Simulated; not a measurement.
The relaxed structure here is a generated cell of TaN: the first start was made by placing the elements on the sites of a structure type, and the end was not matched to a known phase here, so it may be hypothetical. Known forms of TaN include space group No. 225.

One stationary structure of TaN. Space group Pmmn (No. 59). Level of theory: PBE (plane waves to 420 eV, PAW, scalar-relativistic).

```xyz
4
Lattice="3.0717 0.0000 0.0000 0.0000 4.3522 0.0000 0.0000 0.0000 3.2260" Properties=species:S:1:pos:R:3 pbc="T T T"
Ta     0.0000     0.0000     0.6416
Ta     1.5359     2.1761     2.5844
N      0.0000     2.1761     0.9637
N      1.5359     0.0000     2.2623
```

For TaN, the volume per atom comes out as 10.78 Å³ and the band gap comes out as no gap (metallic). The density of states at the Fermi level comes out as about 0.41 states/eV/atom (0.05 eV Fermi–Dirac broadening, 15×11×14 k-mesh). The shortest distances is N–Ta 2.20 Å; Ta–Ta 2.96 Å; N–N 2.96 Å. The k-mesh is 15×11×14.

No spin polarisation in the result.

The run could not lose the symmetry of its start, so the end can be a saddle point.
